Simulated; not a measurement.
Relaxed-ion elastic tensor of AlCo (CsCl type, Pm-3m) in GPa (Voigt order), DFT-PBEsol with PAW potentials; density 6.35 g/cm³, 11.24 Å³ per atom.

```
304  138  138  0.0  0.0  0.0
138  304  138  0.0  0.0  0.0
138  138  304  0.0  0.0  0.0
0.0  0.0  0.0  153  0.0  0.0
0.0  0.0  0.0  0.0  153  0.0
0.0  0.0  0.0  0.0  0.0  153
```

Question: Is the crystal mechanically stable?

Answer: Yes: the smallest eigenvalue of C is 153 GPa.

Question: Work out the Voigt, Reuss and Hill averages.

Answer: K_V = 193, K_R = 193, K_H = 193; G_V = 125, G_R = 115, G_H = 120 GPa.

Question: Give Young's modulus, Poisson's ratio, Pugh's ratio and the universal anisotropy index.

Answer: E = 9KG/(3K + G) = 298 GPa; ν = 0.24; K/G = 1.62 (brittle by the Pugh limit of 1.75); A_U = 5G_V/G_R + K_V/K_R − 6 = 0.46.

Question: Estimate the sound speeds and the Debye temperature.

Answer: v_l = √((K + 4G/3)/ρ) = 7460 m/s, v_t = √(G/ρ) = 4340 m/s, mean 4820 m/s; Θ = (h/k)(3n/4πV)^(1/3) v_m = 640 K.

Question: Give the Zener ratio and Young's modulus along [100], [110] and [111].

Answer: A = 2C44/(C11 − C12) = 1.83; 1/E = S11 − 2(S11 − S12 − S44/2)Γ with Γ = 0, 1/4, 1/3 gives 218, 311, 363 GPa.

Question: Solve the Christoffel equation for the three sound speeds along [100], [110], [111].

Answer: Eigenvalues of C_ijkl n_j n_l equal ρv². In km/s, slowest first: [100] 4.91, 4.91, 6.93; [110] 3.62, 4.91, 7.68; [111] 4.10, 4.10, 7.91.

The PBEsol relaxation kept the symmetry of its start; of distortions, only those at the zone centre were tested. The workflow began spin-polarised and lost its moments. As this level gives no gap, shear constants depend on the k-mesh and smearing (Fermi–Dirac, 0.1 eV here).

Potentials: the earlier of the program's two PAW sets. The files were generated under PBE; for other functionals the program regenerates the frozen cores, and for LDA and PBEsol the local potential too.
